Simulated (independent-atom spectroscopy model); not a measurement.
**X-ray reflectivity of In / Al₂O₃ / GaAs**

Calculated: specular X-ray reflectivity by Parratt recursion with Névot-Croce roughness and Henke factors; no beam divergence or background; θ is the grazing angle of incidence, not 2θ. Photon energy 8047.8 eV; layers from the top.

```tsv
layer	density (g/cm³)	thickness (nm)	roughness of its top (nm)
In	6.28	2.73	0.9
Al₂O₃	3.58	2.59	0.71
GaAs	5.32	substrate	0.11
```

(θ (°), log₁₀ R): (0.100, -0.02), (0.150, -0.04), (0.200, -0.06), (0.250, -0.09), (0.300, -0.18), (0.350, -1.16), (0.400, -1.64), (0.450, -1.89), (0.500, -2.02), (0.550, -2.11), (0.600, -2.19), (0.650, -2.28), (0.700, -2.37), (0.750, -2.47), (0.800, -2.59), (0.850, -2.72), (0.900, -2.87), (0.950, -3.04), (1.000, -3.22), (1.050, -3.43), (1.100, -3.67), (1.150, -3.93), (1.200, -4.25), (1.250, -4.64), (1.300, -5.15), (1.350, -5.88), (1.400, -6.20), (1.450, -5.72), (1.500, -5.46), (1.550, -5.35), (1.600, -5.33), (1.650, -5.36), (1.700, -5.44), (1.750, -5.54), (1.800, -5.68), (1.850, -5.82), (1.900, -5.95), (1.950, -6.03), (2.000, -6.06), (2.050, -6.04), (2.100, -6.01), (2.150, -5.98), (2.200, -5.96), (2.250, -5.96), (2.300, -5.97), (2.350, -5.99), (2.400, -6.02), (2.450, -6.06), (2.500, -6.11), (2.550, -6.16)

The reflectivity stays below one half from 0.35° on. Away from its ends the grid shows 2 minima deeper than 0.02 in log₁₀ R, and log₁₀ R is -6.2 at 2.55°.
